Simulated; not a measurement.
TeW (CsCl type), relaxed with PBE (plane waves, PAW): a = b = c = 3.3390 Å, α = β = γ = 90.00°.

```
Item                  Result
--------------------  ------
ΔH_f (eV/atom)          0.79
B₀ by P(V) fit (GPa)     174
```

The same phase is relaxed and computed with r²SCAN in the same code. What are the cell and these values now?

a = 3.3185 Å, b = 3.3185 Å, c = 3.3185 Å, α = 90.00°, β = 90.00°, γ = 90.00°.

- ΔH_f (eV/atom): 0.88
- B₀ by P(V) fit (GPa): 185

Constructed cells (a structure type filled with these elements, in neither database checked): TeW, CsCl type. All cells were relaxed under the symmetry of their starts (and spin orders); stability against distortions was not tested throughout. Named crystals with no word on spin ran without spin polarisation. Scalar-relativistic: spin–orbit coupling is off unless named, which matters more the heavier the elements.

Potentials: the earlier of the program's two PAW sets. The files were generated under PBE; for other functionals the program regenerates the frozen cores, and for LDA and PBEsol the local potential too.

The program is a plane-wave DFT code.

Formation energies count from the lowest solids of the elements computed at the same level, not from gases.
